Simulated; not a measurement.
# Screening candidate structures of Al2As5

The calculation used DFT PBE, scalar-relativistic, plane waves, PAW. The screen uses 420 eV, coarse Γ-centred meshes (up to 0.6 Å⁻¹ on the start cell), Gaussian smearing of 0.2 eV, tolerances of 0.08 eV/Å and 0.8 GPa and 16 steps at most, with the symmetry of each start kept. No spin polarisation. Energies are free energies per atom, good to about 0.1 eV/atom between metallic cells, end volumes are rough, and groups of ends are read at 0.1 Å.

The candidates are structure types from databases with the species swapped, cells proposed by chemical analogy and random cells on Wyckoff sites, with guessed sizes.

```
 #                     made from                                                         sites  V start (Å³/atom)
 1    proposed by analogy (I4/m)                                              Al 4d; As 8h, 2a               20.7
 2           random sites (P4mm)                                              Al 2c; As 4d, 1b               25.6
 3         random sites (P4/mmm)                                          Al 2f; As 2g, 2h, 1d               21.3
 4           random sites (P4mm)                                              Al 2c; As 4d, 1a               24.5
 5         random sites (I4/mmm)                                              Al 4c; As 8g, 2a               22.1
 6          random sites (F-43m)                                         Al 4c, 4d; As 16e, 4b               21.3
 7             random sites (P1)                              Al 1a, 1a; As 1a, 1a, 1a, 1a, 1a               22.9
 8            Mn2Au5 cell (C2/m)                                          Al 4i; As 4i, 4i, 2a               20.1
 9         random sites (P6/mmm)                                              Al 2d; As 3f, 2e               21.6
10          random sites (F-43m)                                         Al 4b, 4d; As 4c, 16e               21.1
11           random sites (Immm)                                              Al 4i; As 8k, 2a               25.0
12    proposed by analogy (P3m1)  Al 1a, 1c, 1b, 1a; As 1b, 1a, 1c, 1b, 1a, 1b, 1b, 1c, 1c, 1a               21.6
13            Ga2Te5 cell (I4/m)                                              Al 4d; As 8h, 2a               23.5
14             Ta2O5 cell (P2/m)                                          Al 2m; As 2n, 2m, 1c               26.4
15             Ta2O5 cell (Pmmm)                                  Al 1d, 1a; As 2q, 1h, 1b, 1e               24.3
16          random sites (P-6m2)                                          Al 2i; As 3k, 1a, 1c               21.7
17          random sites (P-6m2)                                      Al 1e, 1c; As 3j, 1b, 1d               23.7
18          random sites (P-6m2)                                      Al 1f, 1a; As 3j, 1d, 1b               21.0
19           random sites (P3m1)                                      Al 1a, 1b; As 1c, 1b, 3d               26.6
20             random sites (P4)                                              Al 2c; As 4d, 1b               20.7
21   proposed by analogy (P-3m1)                                          Al 2d; As 2d, 2d, 1a               20.5
22              B5W2 cell (R-3m)                                          Al 6c; As 6c, 6c, 3b               17.4
23            Rb2Te5 cell (C2/m)                                              Al 4i; As 2a, 8j               23.5
24            Cu5Ge2 cell (R-3m)                                          Al 6c; As 6c, 6c, 3a               20.7
25         random sites (P6/mmm)                                              Al 2c; As 4h, 1b               25.1
26  proposed by analogy (P4/mbm)                                              Al 4h; As 2d, 8i               20.4
27           random sites (F222)                                      Al 4a, 4d; As 8h, 8g, 4c               24.8
```

Task: Rank the ends, and say which starts fall together.

Result: The lowest end has space group P3m1 (No. 156) and 23.1 Å³/atom; only candidate 12 reaches it. The lowest start before relaxing, candidate 12, is that one.

| # | E start (eV/atom) | E end (eV/atom) | end group | V end (Å³/atom) | finished | same end as |
| --- | --- | --- | --- | --- | --- | --- |
| 12 | 0.02 | 0.00 | P3m1 | 23.1 | yes | - |
| 22 | 1.51 | 0.19 | R-3m | 19.9 | yes | - |
| 23 | 0.61 | 0.20 | C2/m | 24.0 | yes | - |
| 21 | 0.29 | 0.23 | P-3m1 | 21.0 | yes | - |
| 13 | 0.57 | 0.25 | I4/m | 21.6 | yes | - |
| 1 | 0.44 | 0.25 | I4/m | 21.6 | yes | 13 |
| 27 | 0.59 | 0.29 | F222 | 20.5 | yes | - |
| 7 | 1.41 | 0.30 | P1 | 21.1 | yes | - |
| 8 | 0.55 | 0.31 | C2/m | 20.4 | stopped early | - |
| 20 | 0.50 | 0.34 | P4 | 21.5 | yes | - |
| 24 | 0.48 | 0.34 | R-3m | 20.9 | yes | - |
| 26 | 0.46 | 0.37 | P4/mbm | 20.3 | yes | - |
| 14 | 0.79 | 0.43 | P2/m | 24.9 | stopped early | - |
| 18 | 0.90 | 0.43 | P-6m2 | 19.1 | yes | - |
| 3 | 0.73 | 0.45 | P4/mmm | 20.4 | yes | - |
| 2 | 1.37 | 0.48 | P4mm | 23.9 | yes | - |
| 4 | 3.35 | 0.49 | P4/mmm | 21.4 | yes | - |
| 11 | 0.89 | 0.58 | Immm | 25.1 | yes | - |
| 16 | 1.26 | 0.60 | P-6m2 | 22.5 | yes | - |
| 9 | 0.70 | 0.60 | P6/mmm | 19.8 | yes | - |
| 25 | 1.25 | 0.61 | P6/mmm | 22.7 | yes | - |
| 19 | 1.39 | 0.72 | P3m1 | 28.3 | yes | - |
| 15 | 0.79 | 0.78 | Pmmm | 25.3 | yes | - |
| 5 | 4.52 | 0.82 | I4/mmm | 23.9 | stopped early | - |
| 17 | 1.16 | 0.83 | P-6m2 | 28.2 | yes | - |
| 10 | 1.75 | 1.05 | F-43m | 28.0 | yes | - |
| 6 | 1.49 | 1.10 | F-43m | 28.6 | yes | - |

Energies count from the lowest end; groups are read at 0.1 Å. Cells stopped early, at the step cap or the time limit, are upper bounds. Ends are matched loosely, so a merged end can be a slightly distorted copy, and ends listed apart can be strained forms of one structure.

Weakly bound directions are ill-defined at this level, which has no dispersion term (P3m1, P-3m1), and this can change margins and order among such cells. The runs shown took about 44 CPU minutes on Intel(R) Xeon(R) Processor @ 2.70GHz, a shared host. Some structure types and database cells were kept out of the candidates from the start, so a known form may be missing.
